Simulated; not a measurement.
# Vacancy hop by nudged elastic band: ReB2

Launch command:

```bash
dft run input.yaml --threads 4 --pin off --max-ram 8192MiB --backend cpu --events-out ev --progress --plain --runs-dir out
```

input.yaml:

```yaml
crystal:
  lattice:
    - [2.940566, 5.093202, 0.0]
    - [-2.940566, 5.093202, 0.0]
    - [0.0, 0.0, 7.582604]
  atoms:
    - { symbol: Re, position: [0.17132706, 0.16866327, 0.24889311] }
    - { symbol: Re, position: [0.34103938, 0.33103601, 0.75020514] }
    - { symbol: B, position: [0.16790174, 0.1676822, 0.54744028] }
    - { symbol: B, position: [0.33168068, 0.32992946, 0.04666822] }
    - { symbol: B, position: [0.16803004, 0.16787511, 0.94787291] }
    - { symbol: B, position: [0.33007123, 0.33617081, 0.45495553] }
    - { symbol: Re, position: [0.16125584, 0.66883871, 0.24812859] }
    - { symbol: Re, position: [0.33451739, 0.83239796, 0.7500277] }
    - { symbol: B, position: [0.15895411, 0.67299214, 0.55073082] }
    - { symbol: B, position: [0.33922495, 0.83227843, 0.04638203] }
    - { symbol: B, position: [0.16591981, 0.65801945, 0.95202893] }
    - { symbol: B, position: [0.33091962, 0.83781018, 0.45442485] }
    - { symbol: Re, position: [0.67012517, 0.16584835, 0.24809] }
    - { symbol: Re, position: [0.83494961, 0.33565004, 0.75024818] }
    - { symbol: B, position: [0.66417163, 0.16649155, 0.54564191] }
    - { symbol: B, position: [0.83055353, 0.33595218, 0.04741826] }
    - { symbol: B, position: [0.66747332, 0.16218178, 0.94866453] }
    - { symbol: B, position: [0.83707669, 0.33911134, 0.45337784] }
    - { symbol: Re, position: [0.83508321, 0.83596058, 0.75550763] }
    - { symbol: B, position: [0.66435644, 0.66992882, 0.55429101] }
    - { symbol: B, position: [0.82416802, 0.83528037, 0.04290119] }
    - { symbol: B, position: [0.66588845, 0.67527402, 0.94958719] }
    - { symbol: B, position: [0.83857811, 0.82898446, 0.4503189] }
kpoints:
  mp_grid: { grid: [3, 3, 2] }
magnetization:
  spin_polarized: false
scf:
  occupations: { method: fermi_dirac, width: 0.05 }
hamiltonian:
  pseudopotentials: { kind: paw }
  xc: pbe
basis:
  ecutwfc: 420
neb:
  images: 3
  relax_end_points: true
  climbing: true
  f_tol: 0.1
  max_iterations: 40
  order_check: false
  final_atoms:
    - { symbol: Re, position: [0.17132706, 0.16866327, 0.24889311] }
    - { symbol: Re, position: [0.34103938, 0.33103601, 0.75020514] }
    - { symbol: B, position: [0.16790174, 0.1676822, 0.54744028] }
    - { symbol: B, position: [0.33168068, 0.32992946, 0.04666822] }
    - { symbol: B, position: [0.16803004, 0.16787511, 0.94787291] }
    - { symbol: B, position: [0.33007123, 0.33617081, 0.45495553] }
    - { symbol: Re, position: [0.66461351, 0.66179116, 0.24820674] }
    - { symbol: Re, position: [0.33451739, 0.83239796, 0.7500277] }
    - { symbol: B, position: [0.15895411, 0.67299214, 0.55073082] }
    - { symbol: B, position: [0.33922495, 0.83227843, 0.04638203] }
    - { symbol: B, position: [0.16591981, 0.65801945, 0.95202893] }
    - { symbol: B, position: [0.33091962, 0.83781018, 0.45442485] }
    - { symbol: Re, position: [0.67012517, 0.16584835, 0.24809] }
    - { symbol: Re, position: [0.83494961, 0.33565004, 0.75024818] }
    - { symbol: B, position: [0.66417163, 0.16649155, 0.54564191] }
    - { symbol: B, position: [0.83055353, 0.33595218, 0.04741826] }
    - { symbol: B, position: [0.66747332, 0.16218178, 0.94866453] }
    - { symbol: B, position: [0.83707669, 0.33911134, 0.45337784] }
    - { symbol: Re, position: [0.83508321, 0.83596058, 0.75550763] }
    - { symbol: B, position: [0.66435644, 0.66992882, 0.55429101] }
    - { symbol: B, position: [0.82416802, 0.83528037, 0.04290119] }
    - { symbol: B, position: [0.66588845, 0.67527402, 0.94958719] }
    - { symbol: B, position: [0.83857811, 0.82898446, 0.4503189] }
```

Origin of the cell: a database entry, scaled a little.

The cell is 2×2×1 cells of ReB2 with one Re taken out; atom 7 (Re) hops into the empty site, 2.94 Å away before the end points are relaxed. All atoms were shaken by about 0.02 Å first.

Output (shortened):

```
Warning: neb: disabling space-group detection — the band's intermediate images generally break the endpoint symmetry, so no spatial operation reduces the k-mesh or symmetrises the density, ex […]
Pseudopotentials: kind: paw
Pseudopotential: Re, paw, valence charge 15, recommended cutoff 420 eV (normal), Re.paw
Pseudopotential: B, paw, valence charge 3, recommended cutoff 420 eV (normal), B.paw
Functional definition: PBE
  exchange = pbe_x(kappa = kappa, mu = beta*pi^2/3)
  correlation = pbe_c(beta = beta)
parallel-image band execution: 3 concurrent image workers
NEB image 0
Crystal: 23 atoms, lattice volume = 227.128 Å³
Basis set: ecut = 420 eV, 4417 PW (Γ), exchange–correlation on 80×80×108 points (8 copies of the dense FFT grid, shifted against one another)
Bands: 100, of which v1, the nominal top of the filled ones, is band 77 counted from 1 (76 counted from 0)
[… 6 lines left out …]
Initial density: superposition of atomic densities (neutral atoms: chi_scale 0, normalization atom), corrected by the library's trained network
Functional: x = pbe(κ = 0.804, μ = 0.219515), c = pbe(β = 0.066725)
SCF iter   1: F=—  HF=-78575.246118 eV  Δρ=1.13e-2  dr2=2.78e-1  defer=83
SCF iter   2: F=—  HF=-78575.210088 eV  Δρ=6.14e-3  dr2=9.33e-2  defer=121
SCF iter   3: F=—  HF=-78575.195255 eV  Δρ=8.33e-4  dr2=1.57e-3  defer=121
[… 2 lines left out …]
SCF iter   6: F=—  HF=-78575.195421 eV  Δρ=1.84e-5  dr2=2.24e-6  defer=129
SCF iter   7: F=—  HF=-78575.195421 eV  Δρ=6.86e-6  dr2=2.95e-7  defer=129
SCF iter   8: F=-78575.195422 eV  HF=-78575.195422 eV  Δρ=2.65e-6  dr2=2.85e-8
NEB iter   1: max|band force component| = 9.152e0 eV/Å  barrier→ = 6.4835 eV  barrier← = 6.4835 eV  Δτ_max = 0.1654 Å  (52 SCF iters)
NEB iter   2: max|band force component| = 3.060e0 eV/Å  barrier→ = 3.9893 eV  barrier← = 3.9893 eV  Δτ_max = 0.0793 Å  (24 SCF iters)
NEB iter   3: max|band force component| = 1.085e0 eV/Å  barrier→ = 3.5434 eV  barrier← = 3.5434 eV  Δτ_max = 0.0340 Å  (21 SCF iters)
NEB iter   4: max|band force component| = 2.591e-1 eV/Å  barrier→ = 3.4630 eV  barrier← = 3.4630 eV  CI = image 2  Δτ_max = 0.0140 Å  (18 SCF iters)
NEB iter   5: max|band force component| = 8.090e-2 eV/Å  barrier→ = 3.4564 eV  barrier← = 3.4564 eV  CI = image 2  Δτ_max = 0.0000 Å  (18 SCF iters)
--- NEB band (5 images, 5 band iterations, 133 SCF iterations, 51 more in tests of the images' electronic states and relaxations of end points) ---
  forward barrier  = 3.456436 eV
  backward barrier = 3.456433 eV
  lagrangian_above_aufbau_ev (what the smearing adds, to first order; not taken off the barriers): saddle image -0.034299 eV, end points -0.038246 and -0.038482 eV
  climbing image's point = of an order that was not read
  energies are F+E_penalty+E_count in eV, relative to image 0
  image     s (Å)  Δ vs image 0  max|band force component| (eV/Å)
      0    0.0000      0.000000                                 —
      1    0.7908      2.111999                          3.030e-2
  *   2    1.5818      3.456436                          8.090e-2
      3    2.3698      2.109851                          3.175e-2
      4    3.1578      0.000003                                 —
```

The converged band:

| image | path over all atoms (Å) | ΔF (eV) | Re x | y | z (Å) |
| --- | --- | --- | --- | --- | --- |
| 0 | 0.00 | 0.000 | -1.49 | 4.26 | 1.89 |
| 1 | 0.79 | 2.112 | -1.01 | 4.79 | 1.89 |
| 2 | 1.58 | 3.456 | -0.54 | 5.41 | 1.89 |
| 3 | 2.37 | 2.110 | -0.24 | 6.13 | 1.89 |
| 4 | 3.16 | 0.000 | -0.02 | 6.80 | 1.89 |

Highest image (2), forces in eV/Å:

```xyz
23
Lattice="2.941 5.093 0.000 -2.941 5.093 0.000 0.000 0.000 7.583" Properties=species:S:1:pos:R:3:forces:R:3 pbc="T T T" image=2
Re   -0.033    1.720    1.894    0.010   -0.012    0.000
Re   -0.029    3.438    5.685   -0.012    0.081    0.000
B    -0.096    1.756    4.147   -0.017    0.009    0.054
B     0.041    3.455    0.393    0.000   -0.013   -0.005
B    -0.096    1.756    7.223   -0.017    0.009   -0.054
B     0.041    3.455    3.394    0.001   -0.013    0.005
Re   -0.541    5.411    1.894    0.033   -0.017    0.000
Re   -1.525    5.976    5.685    0.010   -0.007    0.000
B    -1.445    4.287    4.021   -0.002   -0.010    0.026
B    -1.608    6.024    0.246   -0.002    0.000   -0.001
B    -1.445    4.287    7.349   -0.002   -0.010   -0.026
B    -1.608    6.024    3.541   -0.002    0.000    0.001
Re    1.665    4.135    1.894   -0.015   -0.003    0.000
Re    1.422    5.950    5.685   -0.073   -0.027    0.000
B     1.506    4.227    4.180    0.042   -0.025   -0.002
B     1.441    5.882    0.393    0.015    0.004   -0.006
B     1.506    4.227    7.190    0.042   -0.025    0.002
B     1.441    5.882    3.394    0.015    0.004    0.006
Re    0.070    8.451    5.685   -0.021    0.015    0.000
B    -0.022    6.752    4.021    0.009    0.009    0.028
B     0.012    8.485    0.241   -0.011    0.009    0.030
B    -0.022    6.752    7.349    0.009    0.009   -0.028
B     0.012    8.485    3.547   -0.011    0.010   -0.030
```

Barrier of this path: 3.46 eV forwards, 3.46 eV backwards, after 5 band iterations.

Caveats: no moments, though an odd count or open d shells may carry them; no spin-orbit coupling, though heavy elements are present; the k mesh is coarse if the cell is a metal; a small cell with a neutral vacancy and no spin, whose shape can make like sites unlike; the cell is held at a rescaled volume, and strain moves barriers; the hop was drawn among near neighbours and need not be the easiest path; few images and a loose tolerance, and neither the top nor the ends were tested for their order.

Time: 3.6 min on 4 threads of Arm Neoverse V1 (shared host), peak memory 1.4 GiB, from the program's own first density.
